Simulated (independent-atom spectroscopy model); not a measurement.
Simulated ion backscattering from a thin film (Rutherford cross sections with L'Ecuyer screening, mean atomic weights, no energy loss or resonances); ideal resolution, and atoms about as light as the ion give no peak. Conditions: 2 MeV ⁴He ions, scattering angle 160°.

**Question.** Which composition gives this spectrum?

| energy (keV) | relative intensity |
| --- | --- |
| 1566 | 23.4 |
| 1643 | 64.4 |
| 1796 | 100.0 |

In this model the signal per atom, relative to the largest, is 0.234 for the peak at 1566, 0.322 for the peak at 1643, 1.00 for the peak at 1796.

A. Nd₅CuSe₈
B. NdCuSe₂
C. Nd₂Cu₃Se₂
D. Nd₂Cu₂Se

**Answer.** B. Assignments: 1566 Cu, 1643 Se, 1796 Nd. Intensity over signal per atom gives Cu 23.4/0.234 ≈ 100, Se 64.4/0.322 ≈ 200, Nd 100.0/1.00 ≈ 100, in the ratio 1 : 2 : 1.
